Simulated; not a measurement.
## CsCl, first-principles data

CsCl:
```cif
data_Cl4Cs4
_chemical_formula_sum 'Cs4 Cl4'
_space_group_name_H-M_alt 'Fm-3m'
_space_group_IT_number 225
_space_group_name_Hall '-F 4 2 3'
_cell_length_a 6.73657
_cell_length_b 6.73657
_cell_length_c 6.73657
_cell_angle_alpha 90.000
_cell_angle_beta 90.000
_cell_angle_gamma 90.000
loop_
_atom_site_label
_atom_site_type_symbol
_atom_site_symmetry_multiplicity
_atom_site_Wyckoff_symbol
_atom_site_fract_x
_atom_site_fract_y
_atom_site_fract_z
_atom_site_occupancy
Cs1 Cs 4 a 0.00000 0.00000 0.00000 1
Cl1 Cl 4 b 0.50000 0.50000 0.50000 1
```
(The calculation used a cell of 2 atoms; values per cell refer to that cell.)

Space group Fm-3m (No. 225), rock salt; conventional cell a = b = c = 6.7366 Å, α = β = γ = 90.00°.

Method: LDA (plane waves, PAW). The cell and atoms are relaxed at this level. Other levels are named where they apply.

Cell and energy:

```
Property                                                       Result
-----------------------------------------------------  --------------
Volume per atom                                              38.21 Å³
Density                                                    3.66 g/cm³
Formation energy from the elements (no fitted shifts)  -1997 meV/atom
```

Electronic structure:

```
Property                                                                 Value
----------------------------------------  ------------------------------------
Band gap                                                    4.73 eV (indirect)
Valence-band maximum                                                      at X
Conduction-band minimum                                                   at Γ
Smallest direct gap on the standard path                               4.88 eV
Electron effective mass                                    0.38 mₑ (isotropic)
Hole effective mass                       0.56, 8.1, 8.1 mₑ (principal values)
```

Mechanics:

```
Quantity                                                                       Value
--------------------------------------------  --------------------------------------
Bulk modulus (Birch–Murnaghan fit)                                          19.4 GPa
Pressure derivative B′                                                           5.3
Elastic constants (relaxed ions, GPa)               C11 = 46.6, C12 = 5.8, C44 = 3.2
Mechanical stability                          stable (all eigenvalues of C positive)
Hill bulk and shear moduli                                          19.4 and 7.5 GPa
Young's modulus                                                             19.9 GPa
Poisson's ratio                                                                 0.33
Debye temperature from the elastic constants                                   142 K
```

Dielectric response:

```
Quantity                                                                Result
--------------------------------------------------------  --------------------
Electronic dielectric constant ε∞ (DFPT)                                  2.64
Static dielectric constant ε0 (ions relaxed, cell fixed)                  5.47
Born charges (a third of the trace)                       Cs +1.26, Cl -1.26 e
```

Phonons:

```
Property                                                                   Value
--------------------------------------------------  ----------------------------
Highest zone-centre frequency (without LO–TO term)                      14.1 meV
Zone-centre stability                                     no imaginary mode at Γ
Dynamical stability on the path                     stable (no imaginary branch)
Zero-point energy                                                  15.9 meV/atom
Vibrational entropy at 300 K                             50.6 J/(K·mol of atoms)
```

The workflow started from a Materials Project entry (that database holds measured and hypothetical structures alike); the Crystallography Open Database files this formula in space group No. 225, but the cells were not matched. It is not the phase usual at ambient conditions (space group No. 221). The LDA relaxation kept the symmetry of its start. The references are the lowest solids computed at this level, not always the standard phases (solids in place of the gases). Spin–orbit coupling is left out wherever it is not named.

Potentials: the earlier of the program's two PAW sets. The files were generated under PBE; for other functionals the program regenerates the frozen cores, and for LDA and PBEsol the local potential too.
